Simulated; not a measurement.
The relaxed structure here is a generated cell of Mo: the first start was made by placing the elements on the sites of a structure type, and the end was not matched to a known phase here, so it may be hypothetical. Known forms of Mo include space group No. 229.

The end point of a relaxation of Mo. Calculation: PBEsol (plane waves to 420 eV, PAW, scalar-relativistic).

```
CELL_PARAMETERS angstrom
      0.00000     2.68258     4.42739
      1.31200     0.00000     4.42739
      1.31200     2.68258     0.00000
ATOMIC_POSITIONS crystal
  Mo 0.25000 0.25000 0.25000
  Mo 0.00000 0.00000 0.00000
```

Q: Find the space group and the Wyckoff positions (tolerance 0.01 Å).

A: Space group Fddd, origin choice 1 (No. 70); a = 2.6240 Å, b = 5.3652 Å, c = 8.8548 Å, α = β = γ = 90.00°

```tsv
atom	site	symmetry	x	y	z
Mo	8a	222	0.0000	0.0000	0.0000
```

This is the AFLOW prototype A_oF8_70_a.

Q: Give the shortest distances between elements (the closest pairs, up to four, under 3.6 Å).

A: Mo–Mo 2.62 Å.

| Quantity | Result |
|---|---|
| Volume per atom | 15.58 Å³ |
| Band gap | zero (metallic) |
| Density of states at the Fermi level | about 0.72 states/eV/atom (0.05 eV Fermi–Dirac broadening, 20×20×20 k-mesh) |

No spin polarisation in the result.

The run could not lose the symmetry of its start: the end is stationary, and may be a saddle point rather than a minimum.

All atoms sit on sites fixed by symmetry, so only the cell could relax.
